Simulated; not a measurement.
CdTe (rock salt, space group No. 225), PBE (plane waves, PAW), all energies at zero smearing, with the estimated change up to a 700 eV cutoff added, with one set of potentials and settings (totals compare only within such a set). Cell of 2 atoms (1 Cd, 1 Te): -15234.983 eV.

```csv
element,reference phase,E (eV/atom)
Cd,"P6_3/mmc, 2 atoms in the cell",-8254.4547
Te,"P3_221, 3 atoms in the cell",-6979.9590
```

Formation energy per atom, worked out: (-15234.983 − 1×(-8254.4547) − 1×(-6979.9590))/2 = -0.284 eV/atom (-27 kJ per mol of atoms), at 0 K, without zero-point energy or fitted corrections.

Space group Fm-3m (rock salt). This is a known high-pressure phase of the composition, computed here at zero pressure and temperature. The PBE relaxation kept the symmetry of its start; of distortions, only those at the zone centre were tested. The references are the lowest solids computed at this level, not always the standard phases. Spin–orbit coupling is left out wherever it is not named.

Potentials: the later of the program's two PAW sets.
